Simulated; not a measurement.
TiC (rock salt)

```
TiC
1.0
    0.00000     2.14662     2.14662
    2.14662     0.00000     2.14662
    2.14662     2.14662     0.00000
Ti C
1 1
Direct
  0.00000   0.00000   0.00000
  0.50000   0.50000   0.50000
```

This relaxed cell (volume V₀) is scaled evenly in all directions, its shape held. Symmetry pins the atoms to their sites.

Computed with PBEsol (plane waves to 420 eV, PAW, scalar-relativistic). k mesh 19×19×19 (Γ-centred), Fermi-Dirac smearing 0.05 eV. E stands for the smeared free energy. Stress and pressure are positive under compression. The relaxation of TiC began in Pnma and ended in this group. TiC is run without spin polarisation. TiC was relaxed with its symmetry unable to fall. The zero of ΔE is the relaxed starting cell. The last digit holds for this mesh only.

```json
[
 {"V (Å³/atom)": "8.309", "ΔE (meV/atom)": "281.5"},
 {"V (Å³/atom)": "8.625", "ΔE (meV/atom)": "169.6"},
 {"V (Å³/atom)": "8.942", "ΔE (meV/atom)": "89.9"},
 {"V (Å³/atom)": "9.259", "ΔE (meV/atom)": "37.8"},
 {"V (Å³/atom)": "9.575", "ΔE (meV/atom)": "8.9"},
 {"V (Å³/atom)": "9.892", "ΔE (meV/atom)": "0.0"},
 {"V (Å³/atom)": "10.208", "ΔE (meV/atom)": "8.0"},
 {"V (Å³/atom)": "10.525", "ΔE (meV/atom)": "30.4"},
 {"V (Å³/atom)": "10.841", "ΔE (meV/atom)": "65.2"},
 {"V (Å³/atom)": "11.158", "ΔE (meV/atom)": "110.4"},
 {"V (Å³/atom)": "11.474", "ΔE (meV/atom)": "withheld"}
]
```

**Question.** Fit a third-order Birch-Murnaghan form (E₀, V₀, B₀, B₀′ free) to the given rows and predict ΔE at V = 11.474.

**Answer.** Least squares on the 10 given rows: ΔE = E₀ + (9V₀B₀/16)·y²·[2 + (B₀′ − 4)y], y = (V₀/V)^(2/3) − 1, with V₀ = 9.892 Å³/atom, B₀ = 266.9 GPa (160.2 GPa = 1 eV/Å³; the term in eV is multiplied by 1000), B₀′ = 3.97, E₀ = 0.02 meV/atom; root-mean-square residual 0.11 meV/atom. At 11.474 the fit gives 164.7 meV/atom; the calculation gives 164.5 meV/atom, so the extrapolation is off by 0.2 (+0.1 %). For the pressure the fit gives -29.5 GPa against the computed -29.4 GPa.

(Under strain, the slope of the energy per volume gives the stress and its curvature an elastic modulus.)
